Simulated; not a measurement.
An input for a plane-wave PAW code:

```yaml
crystal:
  lattice:
    - [4.3518898882, -7.2039341694, 0.0]
    - [4.3518898882, 7.2039341694, 0.0]
    - [0.0, 0.0, 4.2809654808]
  atoms:
    - { symbol: Cl, position: [0.828117316, 0.5517563314, 0.0] }
    - { symbol: Cl, position: [0.171882684, 0.4482436686, 0.0] }
    - { symbol: Cl, position: [0.0, 0.0, 0.0] }
    - { symbol: Cl, position: [0.5517563314, 0.828117316, 0.0] }
    - { symbol: Cl, position: [0.4482436686, 0.171882684, 0.0] }
    - { symbol: O, position: [0.1998290587, 0.8001709413, 0.5] }
    - { symbol: O, position: [0.8001709413, 0.1998290587, 0.5] }
    - { symbol: Th, position: [0.2006040774, 0.7993959226, 0.0] }
    - { symbol: Th, position: [0.7993959226, 0.2006040774, 0.0] }
basis:
  ecutwfc: 420
  ecutrho_ratio: 4
kpoints:
  mp_grid: { grid: [4, 4, 6] }
hamiltonian:
  xc: pbe
scf:
  occupations: { method: gaussian, width: 0.05 }
output:
  forces: true
  stress: true
  eigenvalues: true
relax:
  f_tol: 0.01
  max_steps: 40
  cell: { stress_tol: 0.1, fix: [volume] }
```

Launched as:
```sh
dft run input.yaml --threads 8 --pin off --max-ram 12288MiB --backend cpu --events-out ev --progress --plain --runs-dir out
```

The start was a prototype's sites filled with these elements, not a measured cell.

Task: What will the run give?

Result: Energy lowered by 0.0 meV/atom, pressure 0.0 GPa, gap on the mesh zero (metallic) (PBE, scalar-relativistic).

Task: About how long does the run take on 8 threads of Arm Neoverse N1, with other jobs on the host, and how much memory does it need?

Result: About 22 s, with a peak of 1.1 GiB.

The output:

```
Pseudopotentials: kind: paw
Pseudopotential: Cl, paw, valence charge 7, recommended cutoff 420 eV (normal), Cl.paw
Pseudopotential: O, paw, valence charge 6, recommended cutoff 420 eV (normal), O.paw
Pseudopotential: Th, paw, valence charge 12, recommended cutoff 420 eV (normal), Th.paw
Crystal: 9 atoms, lattice volume = 268.423 Å³
Basis set: ecut = 420 eV, 5213 PW (Γ), exchange–correlation on 120×120×60 points (8 copies of the dense FFT grid, shifted against one another)
Bands: 45, of which v1, the nominal top of the filled ones, is band 36 counted from 1 (35 counted from 0)
Symmetry: 8 space group operations
Space group: Cmmm (ITA 65), of the structure as read, at distance tolerance 6.5e-5 Å
k-points: 28 of 96
Initial density: superposition of atomic densities (neutral atoms: chi_scale 0, normalization atom), corrected by the library's trained network
Initial wavefunctions: pseudopotential atomic-orbital guess
Functional: x = pbe(κ = 0.804, μ = 0.21951), c = pbe(β = 0.06672)
```

```
SCF iter   1: F=—  HF=-33016.285652 eV  |F-HF|=—  |Δ(HF+E_count)|=         —  Δρ=1.13e-2  dr2=4.64e-1
SCF iter   2: F=—  HF=-33017.470829 eV  |F-HF|=—  |Δ(HF+E_count)|=    1.19e0  Δρ=4.34e-2  dr2=6.14e0  recentre
SCF iter   3: F=—  HF=-33016.208951 eV  |F-HF|=—  |Δ(HF+E_count)|=    1.26e0  Δρ=3.17e-3  dr2=3.88e-2
SCF iter   4: F=—  HF=-33016.203911 eV  |F-HF|=—  |Δ(HF+E_count)|=   5.04e-3  Δρ=2.23e-3  dr2=3.09e-2
SCF iter   5: F=—  HF=-33016.202080 eV  |F-HF|=—  |Δ(HF+E_count)|=   1.83e-3  Δρ=1.53e-3  dr2=1.34e-2
SCF iter   6: F=—  HF=-33016.200213 eV  |F-HF|=—  |Δ(HF+E_count)|=   1.87e-3  Δρ=8.92e-4  dr2=3.91e-3
SCF iter   7: F=—  HF=-33016.199818 eV  |F-HF|=—  |Δ(HF+E_count)|=   3.95e-4  Δρ=9.88e-4  dr2=3.90e-3
SCF iter   8: F=—  HF=-33016.199487 eV  |F-HF|=—  |Δ(HF+E_count)|=   3.31e-4  Δρ=2.17e-4  dr2=1.80e-4
SCF iter   9: F=—  HF=-33016.199478 eV  |F-HF|=—  |Δ(HF+E_count)|=   9.58e-6  Δρ=1.67e-4  dr2=1.39e-4
SCF iter  10: F=—  HF=-33016.199468 eV  |F-HF|=—  |Δ(HF+E_count)|=   1.00e-5  Δρ=1.35e-4  dr2=6.40e-5
...
SCF 1 converged in 13 iterations: F = -33016.199262 eV  dr2 = 5.83e-9
SCF 2 converged in 8 iterations: F = -33016.199338 eV  dr2 = 6.57e-9
...
SCF iter   3: F=—  HF=-33016.199290 eV  |F-HF|=—  |Δ(HF+E_count)|=   3.55e-8  Δρ=1.66e-6  dr2=5.85e-9
SCF iter   4: F=—  HF=-33016.199290 eV  |F-HF|=—  |Δ(HF+E_count)|=   5.40e-8  Δρ=7.00e-7  dr2=1.73e-9
SCF iter   5: F=-33016.199290 eV  HF=-33016.199290 eV  |F-HF|=7.28e-12  |Δ(HF+E_count)|=   2.82e-9  Δρ=2.89e-7  dr2=3.27e-10
SCF 3 converged in 5 iterations: F = -33016.199290 eV  dr2 = 3.27e-10
```

```
SCF converged after 5 iterations
Free energy (F): -33016.199290 eV
E sigma→0 (E₀):  -33016.194687 eV
Entropy (-TS):   -0.009208 eV (-1.023 meV/atom)
Fermi energy:    1.881295 eV
--- Forces (eV/Å), atoms counted from 1 ---
  atom   1  Cl     0.00371844    -0.00665064     0.00000000
  atom   2  Cl    -0.00371844     0.00665064     0.00000000
  atom   3  Cl     0.00000000     0.00000000     0.00000000
  atom   4  Cl     0.00371844     0.00665064     0.00000000
  atom   5  Cl    -0.00371844    -0.00665064     0.00000000
  atom   6  O      0.00000000    -0.00022462     0.00000000
  atom   7  O      0.00000000     0.00022462     0.00000000
  atom   8  Th     0.00000000    -0.00229118     0.00000000
  atom   9  Th     0.00000000     0.00229118     0.00000000
--- Stress (GPa, compression-positive) ---
       -0.016786       0.000000       0.000000
        0.000000      -0.024034       0.000000
        0.000000       0.000000      -0.025408
  P = ⅓ Tr σ = -0.0221 GPa (-0.221 kbar)
--- Relaxed structure (2 steps of the walk, 2 accepted, 1 SCFs on fresh bases) ---
  F+E_penalty+E_count = -33016.19929044 eV   max|allowed force component| = 6.651e-3 eV/Å   (the final SCF, on the basis selected at the relaxed cell)
  cell:  # Å, volume = 268.4228 Å³
    - [4.35173, -7.20030, 0.00000]
    - [4.35173, 7.20030, 0.00000]
    - [0.00000, 0.00000, 4.28329]
  atoms:
    - { symbol: Cl, position: [0.82772, 0.55199, 0.00000] }
    - { symbol: Cl, position: [0.17228, 0.44801, 0.00000] }
    - { symbol: Cl, position: [0.00000, 0.00000, 0.00000] }
    - { symbol: Cl, position: [0.55199, 0.82772, 0.00000] }
    - { symbol: Cl, position: [0.44801, 0.17228, 0.00000] }
    - { symbol: O, position: [0.19990, 0.80010, 0.50000] }
    - { symbol: O, position: [0.80010, 0.19990, 0.50000] }
    - { symbol: Th, position: [0.20066, 0.79934, 0.00000] }
    - { symbol: Th, position: [0.79934, 0.20066, 0.00000] }
```

Absolute energies hang on the potentials; compare differences alone.

Scalar-relativistic only: spin–orbit splittings of the heavy atoms' levels are missing. The cell is a metal with an odd number of electrons, and spin polarisation wasn't tried.
